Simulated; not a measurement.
A starting guess for Sc₃Si₅:

```
CELL_PARAMETERS angstrom
      6.99530     0.00000     0.00000
     -3.49765     6.05811     0.00000
      0.00000     0.00000     7.19226
ATOMIC_POSITIONS crystal
  Sc 0.00000 0.66667 0.00000
  Si 0.00000 0.33333 0.25000
  Sc 0.66667 0.00000 0.00000
  Si 0.00000 0.00000 0.25000
  Si 0.66667 0.66667 0.25000
  Sc 0.33333 0.33333 0.00000
  Si 0.66667 0.33333 0.25000
  Si 0.33333 0.00000 0.25000
  Sc 0.00000 0.66667 0.50000
  Si 0.33333 0.66667 0.75000
  Si 0.00000 0.33333 0.75000
  Sc 0.66667 0.00000 0.50000
  Si 0.00000 0.00000 0.75000
  Si 0.66667 0.66667 0.75000
  Sc 0.33333 0.33333 0.50000
  Si 0.33333 0.00000 0.75000
```

What pressure and largest force component does plane-wave PAW PBE find here?

-4.8 GPa and 0.97 eV/Å.

Cell and atoms are relaxed under the start's symmetry. What changes?

The volume shrinks by 10.4 % and the energy changes by -174 meV/atom; space group P-62c. Structure at the end of this first relaxation, on a coarse k-mesh:
```
CELL_PARAMETERS angstrom
      6.34505     0.00000     0.00000
     -3.17253     5.49498     0.00000
      0.00000     0.00000     7.83465
ATOMIC_POSITIONS crystal
  Sc 0.00000 0.67214 0.00000
  Si 0.07660 0.40971 0.25000
  Sc 0.67214 0.00000 0.00000
  Si 0.00000 0.00000 0.25000
  Si 0.59029 0.66689 0.25000
  Sc 0.32786 0.32786 0.00000
  Si 0.66667 0.33333 0.25000
  Si 0.33311 0.92340 0.25000
  Sc 0.00000 0.67214 0.50000
  Si 0.33333 0.66667 0.75000
  Si 0.92340 0.33311 0.75000
  Sc 0.67214 0.00000 0.50000
  Si 0.00000 0.00000 0.75000
  Si 0.66689 0.59029 0.75000
  Sc 0.32786 0.32786 0.50000
  Si 0.40971 0.07660 0.75000
```

The start of the workflow was typed in or built on a structure type; neither database checked (COD, Materials Project) lists it. Its standing as an ambient phase is unchecked. The cell was relaxed with PBE under the symmetry of its start; whether a distortion lowers the energy is not shown. The run is not spin-polarised.

Potentials: the earlier of the program's two PAW sets.
